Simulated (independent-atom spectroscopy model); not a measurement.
Simulated: specular X-ray reflectivity by Parratt recursion with Névot-Croce roughness and Henke factors; no beam divergence or background; θ is the grazing angle of incidence, not 2θ. Photon energy 8047.8 eV (λ = 1.5406 Å).

Problem. A film of WSe₂ lies on Si (density 2.33 g/cm³, roughness 0.73 nm). What thickness, density and surface roughness give this curve?

(θ (°), log₁₀ R): (0.100, -0.02), (0.150, -0.03), (0.200, -0.04), (0.250, -0.14), (0.300, -0.25), (0.350, -0.39), (0.400, -0.56), (0.450, -0.75), (0.500, -0.99), (0.550, -1.26), (0.600, -1.57), (0.650, -1.95), (0.700, -2.42), (0.750, -3.03), (0.800, -3.60), (0.850, -3.35), (0.900, -3.09), (0.950, -2.97), (1.000, -2.95), (1.050, -2.99), (1.100, -3.09), (1.150, -3.23), (1.200, -3.42), (1.250, -3.66), (1.300, -3.97), (1.350, -4.37), (1.400, -4.91), (1.450, -5.45), (1.500, -5.23), (1.550, -4.93), (1.600, -4.78), (1.650, -4.73), (1.700, -4.75), (1.750, -4.82), (1.800, -4.94), (1.850, -5.11), (1.900, -5.32), (1.950, -5.59), (2.000, -5.94), (2.050, -6.40), (2.100, -7.03), (2.150, -7.39), (2.200, -7.02), (2.250, -6.77), (2.300, -6.67), (2.350, -6.66), (2.400, -6.71), (2.450, -6.81), (2.500, -6.96), (2.550, -7.15)

Solution. The curve was made with thickness 6.31 nm, density 8.77 g/cm³ and roughness 0.74 nm. In a fit the fringe spacing fixes the thickness, the fringe contrast, and the critical angle where the film's is the higher one, the density, and the decay at high angle the roughness. Three successive clear minima on this grid, from 0.8° to 2.15°, give λ/(2Δsin θ) ≈ 6.5 nm without a refraction correction.
